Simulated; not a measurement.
With DFT-PBEsol with PAW potentials, Na in the hcp (Mg type) structure (P6_3/mmc) relaxes to a = 3.700 Å, c = 6.136 Å. Na has 12 nearest neighbours from 3.70 Å (anticuboctahedral).

Electronic character: metallic (no gap).

The first step of the workflow began from a Materials Project structure, measured or hypothetical; the Crystallography Open Database files this formula in space group No. 194, but the cells were not matched. It is not the phase usual at ambient conditions (space group No. 229). The cell was relaxed with PBEsol under the symmetry of its start; its stability against distortions is not shown here. Axis ratios of metals converge slowly with the k-mesh, so a and c are less sure than the volume.

Potentials: the later of the program's two PAW sets.
